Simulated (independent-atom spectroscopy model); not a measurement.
Simulated survey. Each area is atoms × Dirac-Hartree-Slater cross section × dipole angular factor (unpolarised light) × TPP-2M mean free path, with flat transmission and tabulated elemental binding energies, so there are no chemical shifts. The TPP-2M gap parameter is set to 0, which shortens the paths if the solid is an insulator. Listed are full shells bound by more than 14 eV, with kinetic energy above 150 eV and area above 1 % of the strongest (a doublet is listed only if both partners pass the cuts on binding and kinetic energy, and then whole if its stronger partner passes 1 %); Auger lines and the 2s levels of N, O and F are left out, and shallow levels are bands in real solids. Conditions: photon energy 1253.6 eV, 45° between source and analyser; density 7.356 g/cm³.

Task: Every element of the compound shows at least one peak. Which elements are present, and in what ratio?

| binding energy (eV) | relative intensity |
| --- | --- |
| 20.1 | 3.2 |
| 21.6 | 1.6 |
| 23.8 | 10.9 |
| 26.9 | 7.7 |
| 38.9 | 1.6 |
| 92.6 | 8.0 |
| 119.0 | 2.9 |
| 134.2 | 22.3 |
| 136.0 | 15.2 |
| 157.0 | 100.0 |
| 159.3 | 2.8 |
| 162.3 | 78.0 |
| 270.0 | 23.2 |
| 280.3 | 11.8 |
| 358.7 | 8.3 |
| 440.1 | 61.9 |
| 464.0 | 41.5 |
| 532.0 | 38.8 |
| 678.8 | 22.7 |
| 805.2 | 5.6 |
| 939.0 | 4.1 |

In this model the signal per atom, relative to the largest, is 0.232 for the peak at 270.0, 1.00 for the peak at 157.0, 0.129 for the peak at 532.0.

Result: SrBiO₃. Assignments: 20.1 Sr 4p3/2, 21.6 Sr 4p1/2, 23.8 Bi 5d5/2, 26.9 Bi 5d3/2, 38.9 Sr 4s, 92.6 Bi 5p3/2, 119.0 Bi 5p1/2, 134.2 Sr 3d5/2, 136.0 Sr 3d3/2, 157.0 Bi 4f7/2, 159.3 Bi 5s, 162.3 Bi 4f5/2, 270.0 Sr 3p3/2, 280.3 Sr 3p1/2, 358.7 Sr 3s, 440.1 Bi 4d5/2, 464.0 Bi 4d3/2, 532.0 O 1s, 678.8 Bi 4p3/2, 805.2 Bi 4p1/2, 939.0 Bi 4s. Intensity over signal per atom gives Sr 23.2/0.232 ≈ 100, Bi 100.0/1.00 ≈ 100, O 38.8/0.129 ≈ 300, in the ratio 1 : 1 : 3.
